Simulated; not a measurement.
# NaB6 and its competing phases

These are results of an electronic-structure code, DFT PBE, scalar-relativistic, plane waves, PAW, not measurements. Settings: cutoff 420 eV, Γ-centred meshes spaced at most about 0.3 Å⁻¹, and about 0.25 Å⁻¹ or finer for metals (2π included), Gaussian smearing. No spin polarisation.

Energies over the elements count from the elements' standard structures at the same level, with no fitted energy shifts.

Temperature and zero-point effects are left out.

The competitors are the elements and 3 reference phases of this chemical system (from databases or known types: Na2B29, Na3B20, NaB15), relaxed at the same level; other known phases may be missing.

The candidate was reached from: 4-connected net of one element, guests in its cages, changed on relaxing.

```yaml
crystal:
  lattice:
    - [2.26610, 1.30833, 2.95238]
    - [-2.26610, 1.30833, 2.95238]
    - [0.00000, -2.61667, 2.95238]
  atoms:
    - { symbol: Na, position: [0.00000, 0.00000, 0.00000] }
    - { symbol: B, position: [0.94844, 0.37685, 0.37685] }
    - { symbol: B, position: [0.62314, 0.05156, 0.62314] }
    - { symbol: B, position: [0.62314, 0.62314, 0.05156] }
    - { symbol: B, position: [0.37685, 0.94844, 0.37685] }
    - { symbol: B, position: [0.05156, 0.62314, 0.62314] }
    - { symbol: B, position: [0.37685, 0.37685, 0.94844] }
```

The lowest competing mixture at this composition:

```tsv
phase	space group	source	share of atoms	ΔE_f (eV/atom)
Na	-	element	0.0143	-0.0014
Na3B20	Cmmm (No. 65)	Materials Project	0.9857	-0.060
```

The lowest database cell of Na (-0.0014) lies slightly below the reference, hence the non-zero entry.

**Question.** What are the hull's energy here, the candidate's formation energy and its margin?

**Answer.** The hull lies at -0.059 eV/atom, the weighted sum of the last column. The candidate has 0.664 eV/atom, which is 0.72 eV/atom above it. The candidate matches no cell in the subsets of the Crystallography Open Database and the Materials Project at hand. The margin is far too high for a likely synthesis. It holds B–B bonds in all directions (shortest 1.80 Å).
